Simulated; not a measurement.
Na2Te (anti-fluorite, Fm-3m) under volume change, plane-wave PAW r²SCAN, scaled uniformly.

| V (Å³/atom) | E − E(relaxed) (meV/atom) | P (GPa) | gap on the k-mesh (eV) |
|---|---|---|---|
| 29.243 | 19.8 | 2.39 | 2.95 |
| 30.207 | 8.3 | 1.46 | 2.85 |
| 31.171 | 2.0 | 0.67 | 2.76 |
| 32.135 | 0.0 | 0.00 | 2.67 |
| 33.099 | 1.8 | -0.57 | 2.58 |
| 34.063 | 6.7 | -1.06 | 2.51 |
| 35.027 | 14.4 | -1.48 | 2.43 |

Q: What does a third-order Birch–Murnaghan fit give for V₀, B₀ and B′?

A: V₀ = 32.14 Å³/atom, B₀ = 20.7 GPa, B′ = 4.3.

Q: How does the gap respond to pressure near equilibrium?

A: dE_g/d ln V ≈ -2.9 eV, so dE_g/dP = −(dE_g/d ln V)/B₀ ≈ 140 meV/GPa (for the gap sampled on this mesh).

The workflow started from a Materials Project entry (that database holds measured and hypothetical structures alike); the Crystallography Open Database files this formula in space group No. 225, but the cells were not matched. Its standing as an ambient phase is unchecked. Symmetry was held in the r²SCAN relaxation; whether a distortion lowers the energy is not shown. Scalar-relativistic: spin–orbit coupling is off unless named, which matters more the heavier the elements.

Potentials: the later of the program's two PAW sets.
